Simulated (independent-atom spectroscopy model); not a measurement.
Model calculation of the angle-resolved photoelectron peak ratio of a uniform film on a substrate, with effective attenuation lengths from TPP-2M inelastic mean free paths (nominal band gaps) corrected for elastic scattering by the single-scattering albedo, Dirac-Hartree-Slater cross sections, magic-angle geometry in the dipole approximation. Angles are from the surface normal. Film ZrO₂ (5.26 g/cm³) on Al₂O₃ (3.95 g/cm³), photon energy 5414.7 eV, peaks Zr 2p3/2 (film) and Al 1s (substrate).

Attenuation lengths: 4.58 nm for the film peak in the film, 5.41 nm for the substrate peak in the film and 6.94 nm in the substrate.

Q: The model is R = R∞·[1 − exp(−d/(L_f cos θ))]/exp(−d/(L_s cos θ)), with L_f and L_s the lengths of the film and substrate peaks in the film, and R∞ = 1.267 the ratio of the two bulk signals. How thick is the film?

```
emission angle (°)  film/substrate ratio
                 0                  1.88
                10                  1.92
                20                  2.06
                30                  2.32
                40                  2.81
                45                  3.20
                50                  3.76
                55                  4.61
```

A: d = 4.6 nm. At normal emission 1 − exp(−d/L_f) = 0.634 and exp(−d/L_s) = 0.427, which gives R ≈ 1.88.
